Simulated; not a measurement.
Input:

TiSe2 (CdI2 type)

```
CELL_PARAMETERS angstrom
      7.08675     0.00000     0.00000
     -1.77169     3.06865     0.00000
      0.00000     0.00000     6.07545
ATOMIC_POSITIONS crystal
  Ti 0.00000 0.00000 0.00000
  Ti 0.50000 0.00000 0.00000
  Se 0.16667 0.66667 0.25039
  Se 0.66667 0.66667 0.25039
  Se 0.33333 0.33333 0.74961
  Se 0.83333 0.33333 0.74961
```

In each cell atom 1 (Ti, nearest neighbour Se at 2.549 Å; its periodic images, 3.5 Å or more away, move with it) moves by s·(1.000, 0.000, 0.000) (along Cartesian x), the rest being held.

Computed with r2SCAN+rVV10 (plane waves to 500 eV, PAW, scalar-relativistic). k mesh 6×12×6 (Γ-centred), Fermi-Dirac smearing 0.05 eV. Energies are smeared free energies. With partly filled bands, energies and forces of such displacements shift with the k mesh and the smearing. TiSe2 is run without spin polarisation. TiSe2 was relaxed with its symmetry unable to fall. The zero of ΔE is the undisplaced structure.

The scan covers s from -0.250 to 0.250 Å in 11 points.

**Question.** Is the energy the same for equal positive and negative displacements?

**Answer.** Even: the same for both signs. With its periodic images moving along, the atom's site symmetry in this cell is 2/m.

**Question.** What is the force constant k = d²E/ds² of this move at s = 0?

**Answer.** 7.11 eV/Å².

(For displaced atoms, the force is minus the slope of the energy, and its curvature is a force constant, which sets phonon frequencies.)
